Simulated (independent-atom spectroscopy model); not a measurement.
Calculated thin-foil intensities (RBEB ionisation, xraylib yields and rates) for an ideal detector. Only a fixed set of main lines is modelled (Kα, Kβ; from Sc Lℓ, Lη, Lα, Lβ1-4,6,15, Lγ1-3; from Gd Mα and Mβ, which are rough), and Siegbahn partners within 80 eV are merged at their weighted mean. Lines under 0.5 % are left out. Conditions: 120 keV beam, spectrum up to 20 keV.

Question: Which composition gives this spectrum?

```
energy (keV)  relative intensity
       0.811                 4.1
       0.831                0.97
       0.930                66.0
       0.949                17.0
       1.023                 3.3
       2.121               100.0
       2.203                53.6
       8.041                57.2
       8.494                 3.0
       8.905                 7.7
       9.628                 6.1
       9.713                53.5
      10.309                0.56
      11.160                0.73
      11.205                 2.7
      11.443                20.9
      11.583                11.1
      11.610                 3.1
      13.382                 4.1
      13.709                0.68
      13.807                0.84
```

In this model the signal per atom, relative to the largest, is 0.660 for the peak at 0.930, 1.00 for the peak at 2.121.

A. CuAu₃
B. Cu₃Au
C. Cu₂Au
D. CuAu

Answer: D. Assignments: 0.811 Cu Lℓ, 0.831 Cu Lη, 0.930 Cu Lα1,2, 0.949 Cu Lβ1, 1.023 Cu Lβ3,4, 2.121 Au Mα1,2, 2.203 Au Mβ, 8.041 Cu Kα1,2, 8.494 Au Lℓ, 8.905 Cu Kβ1,3, 9.628 Au Lα2, 9.713 Au Lα1, 10.309 Au Lη, 11.160 Au Lβ6, 11.205 Au Lβ4, 11.443 Au Lβ1, 11.583 Au Lβ2,15, 11.610 Au Lβ3, 13.382 Au Lγ1, 13.709 Au Lγ2, 13.807 Au Lγ3. Intensity over signal per atom gives Cu 66.0/0.660 ≈ 100, Au 100.0/1.00 ≈ 100, in the ratio 1 : 1.
